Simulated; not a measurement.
Polymorphs of SiC, each relaxed with plane-wave PAW r²SCAN:

A: rock salt (Fm-3m)
a = b = c = 4.0283 Å, α = β = γ = 90.00°

```csv
atom,site,symmetry,x,y,z
Si,4a,m-3m,0.0000,0.0000,0.0000
C,4b,m-3m,0.5000,0.5000,0.5000
```

B: CsCl type (Pm-3m)
a = b = c = 2.619 Å, α = β = γ = 90.00°

```
atom  site  symmetry       x       y       z
----  ----  --------  ------  ------  ------
Si      1a      m-3m  0.0000  0.0000  0.0000
C       1b      m-3m  0.5000  0.5000  0.5000
```

C: 6H polytype (P6_3mc)
a = 3.0787 Å, b = 3.0787 Å, c = 15.1080 Å, α = 90.00°, β = 90.00°, γ = 120.00°

```tsv
atom	site	symmetry	x	y	z
Si	2b	3m.	0.6667	0.3333	0.3330
Si	2b	3m.	0.3333	0.6667	0.1665
Si	2a	3m.	0.0000	0.0000	0.4997
C	2a	3m.	0.0000	0.0000	0.3744
C	2b	3m.	0.6667	0.3333	0.2080
C	2b	3m.	0.3333	0.6667	0.0415
```

**Question.** Order them by energy per atom at 0 K (lowest first) at the level r²SCAN.

**Answer.** C (+0 meV/atom), A (+825 meV/atom), B (+2343 meV/atom)

**Question.** Give each one's gap.

**Answer.** A no gap; B no gap; C 2.38 eV.

Constructed cells (a structure type filled with these elements, in neither database checked): B. Not the usual ambient phase: A; B. Unstable at this level: B. All cells were relaxed under the symmetry of their starts (and spin orders); stability against distortions was not tested throughout.

Energies hold the estimated change up to a 700 eV cutoff; steps of a few meV lie near the error of the meshes.

Potentials: the earlier of the program's two PAW sets.
